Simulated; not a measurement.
NaSnN:
Space group P6₃mc (No. 186); a = 3.367 Å, b = 3.367 Å, c = 11.015 Å, α = 90.00°, β = 90.00°, γ = 120.00°

```csv
atom,site,symmetry,x,y,z
Sn,2a,3m.,0.0000,0.0000,0.0009
Na,2b,3m.,0.3333,0.6667,0.2443
N,2b,3m.,0.6667,0.3333,0.0994
```

Relaxed at zero pressure with DFT-PBE with PAW potentials.

The volume is lowered by 3 % and shape and atoms relax at that volume. What pressure results, and how do the axes share the change?

1.6 GPa; a -0.7 %, b -0.7 %, c -1.6 %; the energy rises by 3 meV/atom.

The gap sampled on the k-mesh is 0.94 eV before. And after?

1.07 eV.

Give the new structure.


Space group P6₃mc (No. 186); a = b = 3.342 Å, c = 10.843 Å, α = β = 90.00°, γ = 120.00°

```json
[
 {"atom": "Sn", "site": "2a", "symmetry": "3m.", "x": "0.0000", "y": "0.0000", "z": "0.4996"},
 {"atom": "Na", "site": "2b", "symmetry": "3m.", "x": "0.3333", "y": "0.6667", "z": "0.2453"},
 {"atom": "N", "site": "2b", "symmetry": "3m.", "x": "0.6667", "y": "0.3333", "z": "0.0997"}
]
```

The phase is kept; no other phase was compared at this pressure.

Space group P6_3mc. The workflow started from an entry of the Crystallography Open Database (COD, 220 K). Whether it is the stable phase at ambient conditions was not checked. Symmetry was held in the PBE relaxation; its stability against distortions is not shown here. Scalar-relativistic: spin–orbit coupling is off unless named, which matters more the heavier the elements.

Potentials: the later of the program's two PAW sets.
